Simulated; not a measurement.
ZnSe (zinc blende, space group No. 216) at seven volumes, the unnamed program at the r²SCAN level (PAW), scaled uniformly. One row is withheld.

```json
[
 {"V (Å³/atom)": "20.683", "P (GPa)": "7.60", "gap on the k-mesh (eV)": "2.29"},
 {"V (Å³/atom)": "21.365", "P (GPa)": "4.64", "gap on the k-mesh (eV)": "2.14"},
 {"V (Å³/atom)": "22.047", "P (GPa)": "2.13", "gap on the k-mesh (eV)": "2.00"},
 {"V (Å³/atom)": "22.729", "P (GPa)": "0.00", "gap on the k-mesh (eV)": "1.87"},
 {"V (Å³/atom)": "23.411", "P (GPa)": "-1.80", "gap on the k-mesh (eV)": "1.74"},
 {"V (Å³/atom)": "24.092", "P (GPa)": "-3.34", "gap on the k-mesh (eV)": "1.62"},
 {"V (Å³/atom)": "24.774", "P (GPa)": "?", "gap on the k-mesh (eV)": "?"}
]
```

**Question.** Fit the shown pressures and predict the withheld one.

**Answer.** P = (3/2)B₀(x^(7/2) − x^(5/2))[1 + (3/4)(B′ − 4)(x − 1)] with x = (V₀/V)^(2/3). Least squares on the six rows gives V₀ = 22.730 Å³/atom, B₀ = 65.3 GPa, B′ = 4.44. At V = 24.774, x = 0.9442 and P = -4.65 GPa. The run itself gave -4.65 GPa.

**Question.** Do the same for the gap.

**Answer.** A parabola in y = ln(V/V₀) gives E_g = 1.87 + (-4.3)y + (1)y² eV; at y = 0.0861 that is 1.51 eV. The run gave 1.51 eV.

Space group F-43m (zinc blende). The cell was relaxed with r²SCAN under the symmetry of its start; phonons on a q-mesh show no instability. Scalar-relativistic: spin–orbit coupling is off unless named, which matters more the heavier the elements.

Potentials: the later of the program's two PAW sets.
